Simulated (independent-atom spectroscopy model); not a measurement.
Ti₅MnS₁₀: ion backscattering

Material: Ti₅MnS₁₀, density 3.338 g/cm³ (from a DFT-relaxed cell). Simulated ion backscattering from a thin film (Rutherford cross sections with L'Ecuyer screening, mean atomic weights, no energy loss or resonances); ideal resolution, and atoms about as light as the ion give no peak.

Conditions: 2 MeV ⁴He ions, scattering angle 165°.

| energy (keV) | assignment | relative intensity | kinematic factor | cross section (b/sr) |
| --- | --- | --- | --- | --- |
| 1221 | S | 100.0 | 0.6105 | 0.332 |
| 1438 | Ti | 96.0 | 0.7192 | 0.638 |
| 1501 | Mn | 24.9 | 0.7505 | 0.827 |
